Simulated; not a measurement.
Theory: DFT, PBE, all-electron PAW with datasets made for the crystal, scalar-relativistic.

Each compound is held at the geometry listed; prototypes and MP cells needn't be known phases (conventional cell, sites, settings):

SiTe: P6_3mc, a = 4.97 Å, b = 4.97 Å, c = 5.95 Å, α = 90.00°, β = 90.00°, γ = 120.00°; Te 2b (0.333 0.667 0.960), Si 2b (0.333 0.667 0.416); wurtzite type, relaxed by us; 10×10×6 k mesh, smearing 0.08 eV, no spin
TePd: P6_3mc, a = 4.36 Å, b = 4.36 Å, c = 6.76 Å, α = 90.00°, β = 90.00°, γ = 120.00°; Pd 2b (0.333 0.667 0.995), Te 2b (0.333 0.667 0.381); wurtzite type, relaxed by us; 9×9×5 k mesh, smearing 0.08 eV, no spin
SnTe: P6_3mc, a = 5.44 Å, b = 5.44 Å, c = 6.53 Å, α = 90.00°, β = 90.00°, γ = 120.00°; Sn 2b (0.333 0.667 0.954), Te 2b (0.333 0.667 0.422); wurtzite type, relaxed by us; 9×9×5 k mesh, smearing 0.05 eV, no spin
CdTe: P6_3mc, a = 4.68 Å, b = 4.68 Å, c = 7.67 Å, α = 90.00°, β = 90.00°, γ = 120.00°; Cd 2b (0.333 0.667 0.001), Te 2b (0.333 0.667 0.375); wurtzite type, relaxed by us; 10×10×6 k mesh, smearing 0.05 eV, no spin
TePt: P6_3mc, a = 4.12 Å, b = 4.12 Å, c = 7.42 Å, α = 90.00°, β = 90.00°, γ = 120.00°; Pt 2b (0.333 0.667 0.011), Te 2b (0.333 0.667 0.365); wurtzite type, relaxed by us; 9×9×5 k mesh, smearing 0.03 eV, no spin
BeTe: P6_3mc, a = 3.99 Å, b = 3.99 Å, c = 6.59 Å, α = 90.00°, β = 90.00°, γ = 120.00°; Be 2b (0.333 0.667 0.001), Te 2b (0.333 0.667 0.375); wurtzite type, relaxed by us; 9×9×5 k mesh, smearing 0.03 eV, no spin

The contact density is the mean electron density over the nuclear volume; datasets are made for each crystal, so small differences are uncertain.

Semilocal functionals give too small gaps and can close them; gaps under 0.4 eV may also close off the mesh.

Spin–orbit coupling is left out, though it moves levels of the heavy atoms by tenths of an eV or more.

Task: Order by the contact density at Te, relative to SiTe (P6_3mc), lowest value first.
A. CdTe (P6_3mc)
B. TePd (P6_3mc)
C. BeTe (P6_3mc)
D. SiTe (P6_3mc)
E. TePt (P6_3mc)
F. SnTe (P6_3mc)

Result: C (-58 e/Å³), A (-37 e/Å³), E (-26 e/Å³), B (-20 e/Å³), F (-10 e/Å³), D (0 e/Å³).

Cost: 6 timed runs behind this (inputs of 4 atoms) needed 20 to 68 s of wall time each (median 38 s), on one thread (processor not recorded). Launch command of the longest: `dft run input.yaml --threads 1 --pin off --max-ram 3072MiB --backend cpu --events-out ev --progress --plain --runs-dir out`. The program was a development build.
